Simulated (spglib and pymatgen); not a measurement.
**LaScO$_{3}$: one structure**

```
CELL_PARAMETERS angstrom
      5.80353     0.00000     0.00000
      0.00000     8.10226     0.00000
      0.00000     0.00000     5.68506
ATOMIC_POSITIONS crystal
  La 0.95538 0.25000 0.01146
  La 0.04462 0.75000 0.98854
  La 0.54462 0.75000 0.51146
  La 0.45538 0.25000 0.48854
  Sc 0.50000 0.00000 0.00000
  Sc 0.00000 0.00000 0.50000
  Sc 0.00000 0.50000 0.50000
  Sc 0.50000 0.50000 0.00000
  O  0.53377 0.25000 0.89948
  O  0.46623 0.75000 0.10052
  O  0.96623 0.75000 0.39948
  O  0.03377 0.25000 0.60052
  O  0.29628 0.94648 0.70362
  O  0.70372 0.05352 0.29638
  O  0.20372 0.05352 0.20362
  O  0.79628 0.94648 0.79638
  O  0.79628 0.55352 0.79638
  O  0.20372 0.44648 0.20362
  O  0.70372 0.44648 0.29638
  O  0.29628 0.55352 0.70362
```

Task: Give it as an XYZ file.

Result: 
```xyz
20
Lattice="5.8035 0.0000 0.0000 0.0000 8.1023 0.0000 0.0000 0.0000 5.6851" Properties=species:S:1:pos:R:3 pbc="T T T"
La     5.5446     2.0256     0.0652
La     0.2590     6.0767     5.6199
La     3.1607     6.0767     2.9077
La     2.6428     2.0256     2.7774
Sc     2.9018     0.0000     0.0000
Sc     0.0000     0.0000     2.8425
Sc     0.0000     4.0511     2.8425
Sc     2.9018     4.0511     0.0000
O      3.0978     2.0256     5.1136
O      2.7058     6.0767     0.5715
O      5.6075     6.0767     2.2711
O      0.1960     2.0256     3.4140
O      1.7195     7.6686     4.0001
O      4.0841     0.4336     1.6849
O      1.1823     0.4336     1.1576
O      4.6212     7.6686     4.5275
O      4.6212     4.4848     4.5275
O      1.1823     3.6175     1.1576
O      4.0841     3.6175     1.6849
O      1.7195     4.4848     4.0001
```

Coordinates from mp-31116 of the Materials Project (computed, not measured). Analysis: spglib and pymatgen, 0.01 Å.
